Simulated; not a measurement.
### Question
AlN (rock salt, space group No. 225) is relaxed with plane-wave PAW PBE. What lattice parameters of the conventional cell result?

### Answer
a = 4.071 Å.

### Question
Is it a metal or does it have a gap at this level?

### Answer
A gap of 4.44 eV, indirect.

Space group Fm-3m (rock salt). This is a known high-pressure phase of the composition, computed here at zero pressure and temperature. The cell was relaxed with PBE under the symmetry of its start; phonons on a q-mesh show no instability.

Potentials: the later of the program's two PAW sets.
